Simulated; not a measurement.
KNbO3:
```cif
data_KNbO3
_chemical_formula_sum 'K1 Nb1 O3'
_space_group_name_H-M_alt 'P 1'
_space_group_IT_number 1
_cell_length_a 4.00446
_cell_length_b 4.00446
_cell_length_c 4.00446
_cell_angle_alpha 89.890
_cell_angle_beta 89.890
_cell_angle_gamma 89.890
loop_
_space_group_symop_operation_xyz
  'x, y, z'
loop_
_atom_site_label
_atom_site_type_symbol
_atom_site_fract_x
_atom_site_fract_y
_atom_site_fract_z
_atom_site_occupancy
K1 K 0.98573 0.98573 0.98573 1
Nb1 Nb 0.49633 0.49633 0.49633 1
O1 O 0.96950 0.47096 0.47096 1
O2 O 0.47096 0.96950 0.47096 1
O3 O 0.47096 0.47096 0.96950 1
```

Relaxed with PBEsol. Plane-wave PAW PBEsol gives a gap of 2.17 eV.

**Question.** What gap does HSE06 give on the same cell (PAW)?

**Answer.** 3.53 eV, 1.36 eV more. The hybrid was solved on a coarser mesh and at special points; its gap is the smallest among all of these.

```
k  v1 PBEsol  c1 PBEsol  v1 HSE06  c1 HSE06
-  ---------  ---------  --------  --------
Γ      -0.90       2.17     -0.96      3.53
L      -0.94       2.35         ?         ?
F      -0.05       4.45         ?         ?
T       0.00       5.31         ?         ?
```

**Question.** Top valence (v1) and lowest conduction level (c1) in eV from each method's valence maximum (which need not be a listed point): supply the withheld HSE06 values.

**Answer.** 
- L, v1 HSE06: -1.02
- L, c1 HSE06: 3.71
- T, v1 HSE06: 0.00
- T, c1 HSE06: 6.96
- F, v1 HSE06: -0.05
- F, c1 HSE06: 5.97

Cost on shared cores: the PBEsol run (SCF on a 7×7×7 mesh, then bands and DOS) very roughly 40 core-seconds, the HSE06 run (SCF on 4×4×4, then a few points) about 2.1 core-minutes (a rough figure); the tasks are unlike.

Space group R3m. This is a known low-temperature phase of the composition, computed here at zero pressure and temperature. Symmetry was held in the PBEsol relaxation; of distortions, only those at the zone centre were tested. No spin polarisation was allowed. Spin–orbit coupling is left out wherever it is not named.

Potentials: the later of the program's two PAW sets.
